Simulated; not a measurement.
# A decomposition energy, worked out: Ca3SiSe

Computed with DFT PBE, scalar-relativistic, plane waves, PAW. Settings: cutoff 420 eV, Γ-centred meshes spaced at most about 0.3 Å⁻¹, and about 0.25 Å⁻¹ or finer for metals (2π included), Gaussian smearing. No spin polarisation.

Energies over the elements count from the elements' standard structures at the same level, with no fitted energy shifts.

Temperature and zero-point effects are left out. A magnetic state wasn't ruled out in cells without spin, among them Ca3SiSe P4mm. The reference form of Se is held partly by dispersion forces, which this level lacks.

A trial structure of Ca3SiSe (reached from: random cell; relaxed: space group P4mm (No. 99), a = 4.797 Å, c = 6.156 Å) has a formation energy of -0.616 eV/atom. At its composition the lowest mixture among the elements and 9 reference phases computed alike (others may be missing) consists of these:

| phase | source | ΔE_f (eV/atom) |
| --- | --- | --- |
| CaSe (Fm-3m) | textbook type | -2.031 |
| Ca2Si (Pnma) | Materials Project | -0.465 |

Question: Write the balanced decomposition and find its energy per atom, per formula unit and per mole of formula units.

Answer: Balancing Ca, Si and Se gives Ca3SiSe → CaSe + Ca2Si. The left side holds 5 atoms, and the products take 2/5 (CaSe) and 3/5 (Ca2Si) of them. The mixture therefore lies at 2/5 × (-2.031) + 3/5 × (-0.465) = -1.091 eV/atom. The reaction energy is -1.091 − (-0.616) = -0.475 eV/atom. Times 5 atoms that is -2.375 eV per Ca3SiSe, and times 96.485 it is -229 kJ per mole of Ca3SiSe. Decomposition is downhill, so the trial structure is unstable against this mixture.
